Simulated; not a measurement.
Relaxed hypothetical Pd (diamond):

```xyz
4
Lattice="0.0000 5.6853 5.6853 2.8426 2.8426 5.6853 2.8426 2.8426 0.0000" Properties=species:S:1:pos:R:3 pbc="T T T"
Pd     4.2639     4.2639     4.2639
Pd     4.2639     7.1066     7.1066
Pd     2.8426     8.5279     8.5279
Pd     2.8426     5.6853     5.6853
```

The atoms are displaced by Q × the pattern below (from a DFPT mode at X = (0.5, 0.5, 0.0), largest move 1; Q in Å), at fixed cell. It is one choice among 2 degenerate patterns. (q is in reciprocal vectors of the primitive cell; the cell shown is doubled to hold the pattern.)

```json
[
 {"atom": "Pd1", "x": "0.069", "y": "0.998", "z": "0.000"},
 {"atom": "Pd2", "x": "-0.069", "y": "-0.998", "z": "0.000"},
 {"atom": "Pd3", "x": "0.998", "y": "0.069", "z": "0.000"},
 {"atom": "Pd4", "x": "-0.998", "y": "-0.069", "z": "0.000"}
]
```

Computed with PBEsol (plane waves to 420 eV, PAW, scalar-relativistic). k mesh 14×14×14 (Γ-centred), Fermi-Dirac smearing 0.05 eV. Energies are smeared free energies. With partly filled bands, energies and forces of such displacements shift with the k mesh and the smearing. Pd is run without spin polarisation. Pd was placed on the diamond prototype; in this space group it isn't among the measured cells at hand, so it is a hypothetical phase, unless it forms under other conditions; the measured ambient cells at hand have space group No. 225. Pd was relaxed with its symmetry unable to fall. ΔE is measured from the undisplaced structure. The last digit holds for this mesh only.

| Q (Å) | ΔE (meV/cell) |
|---|---|
| -0.660 | -880.6 |
| -0.550 | -723.4 |
| -0.440 | -532.2 |
| -0.330 | -331.0 |
| -0.220 | -155.7 |
| -0.110 | withheld |
| 0.000 | 0.0 |
| 0.110 | withheld |
| 0.220 | -155.7 |
| 0.330 | -331.0 |
| 0.440 | -532.2 |
| 0.550 | -723.4 |
| 0.660 | -880.6 |

Problem. Fit an even polynomial form (powers 2, 4, 6) to the given rows and predict ΔE at Q = 0.110.

Solution. Least squares on the 11 given rows: ΔE = (-3448)·Q² + (3947)·Q⁴ + (-1542)·Q⁶, in meV/cell with Q in Å; root-mean-square residual 1.20 meV/cell. At 0.110 the fit gives -41.1 meV/cell; the calculation gives -39.4 meV/cell, so the interpolation is off by -1.7 (-4.3 %). The quadratic term alone would give -41.7 meV/cell: it is negative, as the undisplaced cell is unstable along this move.

(A displaced cell: forces are minus the slopes of the energy, force constants its curvatures, and phonons follow from these.)
